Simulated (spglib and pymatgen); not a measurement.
Total pair distribution g(r) of the ideal crystal, all pairs weighted alike, broadened by a Gaussian of σ = 0.08 Å:

(r (Å), g(r)): (1.5, 0.00); (1.6, 0.05); (1.7, 0.50); (1.8, 1.42); (1.9, 2.30); (2.0, 2.32); (2.1, 1.30); (2.2, 0.75); (2.3, 0.66); (2.4, 0.37); (2.5, 0.26); (2.6, 0.61); (2.7, 1.47); (2.8, 2.47); (2.9, 2.14); (3.0, 1.32); (3.1, 0.72); (3.2, 0.28); (3.3, 0.19); (3.4, 0.26); (3.5, 0.23); (3.6, 0.22); (3.7, 0.55); (3.8, 1.32); (3.9, 1.38); (4.0, 0.91); (4.1, 0.91); (4.2, 1.42); (4.3, 1.66); (4.4, 1.48); (4.5, 1.17); (4.6, 0.72); (4.7, 0.93); (4.8, 1.49); (4.9, 1.42); (5.0, 1.13); (5.1, 1.03); (5.2, 0.87); (5.3, 0.63); (5.4, 0.70); (5.5, 0.97); (5.6, 1.12); (5.7, 1.24); (5.8, 1.28); (5.9, 1.06); (6.0, 0.93)

Q: To which candidate does the pair distribution belong?
A. TiO2, Pbca (No. 61), a = 5.1491 Å, b = 9.1942 Å, c = 5.4591 Å, α = β = γ = 90.00°
B. NbO2, I4₁/a, origin choice 1 (No. 88), a = b = 13.8499 Å, c = 6.0400 Å, α = β = γ = 90.00°
C. SnO2, Pbcn (No. 60), a = 4.7267 Å, b = 5.7633 Å, c = 15.9262 Å, α = β = γ = 90.00°
D. Nb2O5, C2/m (No. 12), a = 29.0031 Å, b = 3.8374 Å, c = 17.8572 Å, α = γ = 90.00°, β = 125.06°

A: D, Nb2O5, C2/m (No. 12), a = 29.0031 Å, b = 3.8374 Å, c = 17.8572 Å, α = γ = 90.00°, β = 125.06°

Other candidates: TiO2, DFT-relaxed, Materials Project mp-1840; NbO2, DFT-relaxed, Materials Project mp-821; SnO2, DFT-relaxed, Materials Project mp-555487.

Structure: Materials Project mp-1201852, relaxed with DFT. By spglib and pymatgen, symprec 0.01 Å.
